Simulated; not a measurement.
Input:

HfO2:
```yaml
crystal:
  lattice:
    - [3.22967, 0.00000, 0.00000]
    - [-1.61483, 2.79697, 0.00000]
    - [0.00000, 0.00000, 4.67779]
  atoms:
    - { symbol: Hf, position: [0.00000, 0.00000, 0.00000] }
    - { symbol: O, position: [0.33333, 0.66667, 0.20502] }
    - { symbol: O, position: [0.66667, 0.33333, 0.79498] }
```

This is the r²SCAN+D4-relaxed structure.

All from plane-wave PAW r²SCAN+D4, unless another level is named. Estimate the Bader charges.

Hf +2.69, O -1.35 e.

Space group P-3m1 (CdI2 type). A made-up cell: these elements were put on the sites of a structure type; neither database checked (COD, Materials Project) lists it. It is not the phase usual at ambient conditions (space group No. 14). Symmetry was held in the r²SCAN+D4 relaxation; its stability against distortions is not shown here. No spin polarisation was allowed. Spin–orbit coupling is left out wherever it is not named.

Potentials: the earlier of the program's two PAW sets. The files were generated under PBE; for other functionals the program regenerates the frozen cores, and for LDA and PBEsol the local potential too.
